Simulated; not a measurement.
# How close does DFT come to the measured hyperfine parameters of MoS2?

**What was measured.**

“Density functional theory-based electric field gradient database”, 2020, arXiv:2005.09255 quotes: |V_zz| at Mo 7.09 × 10²¹ V/m²; |V_zz| at S 5.54 × 10²¹ V/m².

Cell of run 1: an entry of the Crystallography Open Database (COD), atoms as given.

```yaml
crystal:
  lattice:
    - [3.16900, 0.00000, 0.00000]
    - [-1.58450, 2.74443, 0.00000]
    - [0.00000, 0.00000, 12.32400]
  atoms:
    - { symbol: Mo, position: [0.33333, 0.66667, 0.25000] }
    - { symbol: Mo, position: [0.66667, 0.33333, 0.75000] }
    - { symbol: S, position: [0.33333, 0.66667, 0.62300] }
    - { symbol: S, position: [0.66667, 0.33333, 0.12300] }
    - { symbol: S, position: [0.33333, 0.66667, 0.87700] }
    - { symbol: S, position: [0.66667, 0.33333, 0.37700] }
```

Sites (sets of like atoms) are named by element and the number of their first atom in this list.

All runs are DFT with the program (plane waves and PAW, scalar-relativistic unless spin–orbit coupling is named, Γ-centred meshes, Fermi–Dirac smearing) in this cell. Start moments of run 1 (μB): 2 on each Mo, none on the rest.

Run 1: PBE, parallel start moments, atoms as given; 420 eV, 11×11×3 k-points, smearing 0.02 eV.
Run 2: r2SCAN, parallel start moments, at the relaxed atoms; 500 eV, 11×11×3 k-points, smearing 0.02 eV.
Run 3: LDA, parallel start moments, at the relaxed atoms; 420 eV, 11×11×3 k-points, smearing 0.02 eV.

Relaxed positions (PBE, cell held):

```
CELL_PARAMETERS angstrom
3.16900 0.00000 0.00000
-1.58450 2.74443 0.00000
0.00000 0.00000 12.32400
ATOMIC_POSITIONS crystal
Mo 0.33333 0.66667 0.25000
Mo 0.66667 0.33333 0.75000
S 0.33333 0.66667 0.62327
S 0.66667 0.33333 0.12327
S 0.33333 0.66667 0.87673
S 0.66667 0.33333 0.37673
```

The measured V_zz are derived from measured couplings with the nuclear moments that the source uses.

**Question.** How well do the runs reproduce the measured values?

**Answer.** 

```json
{"quantity": "|V_zz| at Mo", "unit": "10²¹ V/m²", "measured": "7.09", "run 1": "7.53", "run 2": "7.71", "run 3": "7.73"}
{"quantity": "|V_zz| at S", "unit": "10²¹ V/m²", "measured": "5.54", "run 1": "5.24", "run 2": "5.38", "run 3": "5.32"}
```

The runs' values of the |V_zz| at Mo lie within 3 % of one another and miss by +6 % to +9 %. The runs' values of the |V_zz| at S lie within 3 % of one another and miss by -3 % to -5 %.

The runs hold the atoms at rest, while the measurements include thermal motion.

Without spin–orbit coupling (the program notes it for Mo) the gradients can shift by some per cent, and by up to a factor of two, as the program warns. In run 2 the program didn't check the stability of the electronic state in full, so a lower one may lie near. In runs 1, 2, 3 the start moments die out. In run 3 the atoms aren't at the calculated equilibrium (largest force 0.42 eV/Å). The cell isn't the equilibrium one in run 3 (calculated pressure -5 GPa), and the entry's cell may itself be off.

Run times: 3 timed runs behind this (inputs of 6 atoms) took 3.3 to 9.4 s of wall time each, on 4 threads of Intel Xeon 6975P-C (Granite Rapids). Launch command: `dft run input.yaml --threads 4 --pin off --max-ram 8192MiB --backend cpu --events-out ev --progress --plain --runs-dir out`. The hosts were shared, so the times are rough. The program was a development build.
